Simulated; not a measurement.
NbO$_{2}$:
```cif
data_Nb32O64
_chemical_formula_sum 'Nb32 O64'
_space_group_name_H-M_alt 'I41/a :1'
_space_group_IT_number 88
_space_group_name_Hall 'I 4bw -1bw'
_cell_length_a 13.63082
_cell_length_b 13.63082
_cell_length_c 5.99324
_cell_angle_alpha 90.000
_cell_angle_beta 90.000
_cell_angle_gamma 90.000
loop_
_space_group_symop_operation_xyz
  'x, y, z'
  '-y, x+1/2, z+1/4'
  '-x+1/2, -y+1/2, z+1/2'
  'y+1/2, -x, z+3/4'
  '-x, -y+1/2, -z+1/4'
  'y, -x, -z'
  'x+1/2, y, -z+3/4'
  '-y+1/2, x+1/2, -z+1/2'
  'x+1/2, y+1/2, z+1/2'
  '-y+1/2, x, z+3/4'
  '-x, -y, z'
  'y, -x+1/2, z+1/4'
  '-x+1/2, -y, -z+3/4'
  'y+1/2, -x+1/2, -z+1/2'
  'x, y+1/2, -z+1/4'
  '-y, x, -z'
loop_
_atom_site_label
_atom_site_type_symbol
_atom_site_symmetry_multiplicity
_atom_site_Wyckoff_symbol
_atom_site_fract_x
_atom_site_fract_y
_atom_site_fract_z
_atom_site_occupancy
Nb1 Nb 16 f 0.61265 0.12747 0.09924 1
Nb2 Nb 16 f 0.13265 0.12459 0.09644 1
O1 O 16 f 0.27342 0.12460 0.12598 1
O2 O 16 f 0.23735 0.37405 0.11999 1
O3 O 16 f 0.12705 0.02798 0.38267 1
O4 O 16 f 0.01344 0.37714 0.10672 1
```
(The calculation used a cell of 48 atoms; values per cell refer to that cell.)

Relaxed at zero pressure with PBEsol (plane waves, PAW).

Question: The volume is lowered by 6 % and shape and atoms relax at that volume. What pressure results, and how do the axes share the change?

Answer: 14.6 GPa; a -2.7 %, b -2.7 %, c -0.8 %; the energy rises by 31 meV/atom.

Question: Give the new structure.

Answer: 
Space group I4₁/a, origin choice 1 (No. 88); a = b = 13.2684 Å, c = 5.9456 Å, α = β = γ = 90.00°

| atom | site | symmetry | x | y | z |
|---|---|---|---|---|---|
| Nb | 16f | 1 | 0.6080 | 0.1352 | 0.0995 |
| Nb | 16f | 1 | 0.1275 | 0.1227 | 0.0989 |
| O | 16f | 1 | 0.2724 | 0.1222 | 0.1189 |
| O | 16f | 1 | 0.2401 | 0.3712 | 0.1338 |
| O | 16f | 1 | 0.1308 | 0.0339 | 0.3924 |
| O | 16f | 1 | 0.0163 | 0.3827 | 0.0911 |

The phase is kept; no other phase was compared at this pressure.

Space group I4_1/a. The workflow started from a Materials Project entry (that database holds measured and hypothetical structures alike); the Crystallography Open Database files this formula in space group No. 88, but the cells were not matched. Its standing as an ambient phase is unchecked. Symmetry was held in the PBEsol relaxation; its stability against distortions is not shown here. No spin polarisation was allowed.

Potentials: the earlier of the program's two PAW sets. The files were generated under PBE; for other functionals the program regenerates the frozen cores, and for LDA and PBEsol the local potential too.
